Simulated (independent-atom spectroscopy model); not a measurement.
Model calculation of the refractive index n = 1 − δ + i β from Henke atomic scattering factors, independent atoms; the tables cover 30 eV to 30 keV.

The intended calculation: Na₈MgNi₂O₈, density 2.842 g/cm³, photon energy 9251.7 eV.

Q: The run returned δ = 6.645e-03 and β = 2.323e-04. What was wrong with the input?

A: The density was typed in kg/m³, 1000 times too large, and δ and β scale with it. The sound input gives δ = 6.645e-06 and β = 2.323e-07. The typed input was:

```yaml
formula: Na8MgNi2O8
density: 2842   # g/cm3
photon_energy: 9251.7   # eV
```
